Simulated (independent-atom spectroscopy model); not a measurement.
**X-ray fluorescence of DyCu₅**

Material: DyCu₅, density 9.192 g/cm³ (from a cell in the Crystallography Open Database). Simulated primary fluorescence of a thick homogeneous sample (Sherman equation, xraylib cascade cross sections); no secondary enhancement or detector response. Only a fixed set of main lines is modelled (Kα, Kβ; from Sc Lℓ, Lη, Lα, Lβ1-4,6,15, Lγ1-3; from Gd Mα and Mβ, which are rough), and Siegbahn partners within 80 eV are merged at their weighted mean. Lines under 1 keV or 0.3 % are left out.

Conditions: 8.048 keV photons, incidence 60°, take-off 40° from the surface.

```csv
energy (keV),assignment,relative intensity,depth (μm)
5.743,Dy Lℓ,3.5,2.4
6.491,"Dy Lα1,2",100.0,2.9
7.374,Dy Lβ6,1.2,3.5
7.636,"Dy Lβ2,15",20.9,3.6
```

The depth is the 1/e sampling depth of each line in this geometry.

No peak is listed for Cu: its lines are not excited, lie outside the range or fall under the cut.
